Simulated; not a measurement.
## Is this BAs stable against decomposition?

Theory: DFT PBE, scalar-relativistic, plane waves, PAW. Settings: cutoff 420 eV, Γ-centred meshes spaced at most about 0.3 Å⁻¹, and about 0.25 Å⁻¹ or finer for metals (2π included), Gaussian smearing. No spin polarisation.

Formation energies are uncorrected and refer to the elements' standard structures at the same level.

Temperature and zero-point effects are left out. Weakly bound directions are ill-defined at this level, which has no dispersion term (BAs C2/m). The reference form of As is held partly by dispersion forces, which this level lacks.

The competitors are the elements and 2 reference phases of this chemical system (from databases or known types: B6As, BAs), relaxed at the same level; other known phases may be missing.

The candidate was reached from: 5-, 6-connected net, elements by coordination, changed on relaxing.

```cif
data_structure
_symmetry_space_group_name_H-M 'C2/m'
_symmetry_Int_Tables_number 12
_cell_length_a 5.8692
_cell_length_b 3.3256
_cell_length_c 5.7555
_cell_angle_alpha 90.000
_cell_angle_beta 94.805
_cell_angle_gamma 90.000
_cell_volume 111.94
loop_
_atom_site_label
_atom_site_type_symbol
_atom_site_symmetry_multiplicity
_atom_site_Wyckoff_symbol
_atom_site_fract_x
_atom_site_fract_y
_atom_site_fract_z
_atom_site_occupancy
B1 B 4 i 0.50904 0.00000 0.65108 1
As1 As 4 i 0.80786 0.00000 0.21776 1
```

Question: Is it stable, and against what?

Answer: Not stable. Its formation energy is 0.253 eV/atom. The lowest competing mixture at this composition is this:

| phase | space group | source | share of atoms | ΔE_f (eV/atom) |
| --- | --- | --- | --- | --- |
| As | - | element | 0.4167 | -0.0005 |
| B6As | R-3m (No. 166) | Materials Project | 0.5833 | -0.174 |

The lowest database cell of As (-0.0005) lies slightly below the reference, hence the non-zero entry.

The mixture lies at -0.102 eV/atom, and the candidate lies 0.35 eV/atom above it. The candidate matches no cell in the subsets of the Crystallography Open Database and the Materials Project at hand. A phase this far over the hull is unlikely to be made. The Crystallography Open Database lists this formula in another space group (No. 216). It holds B–B pairs (shortest 1.73 Å).
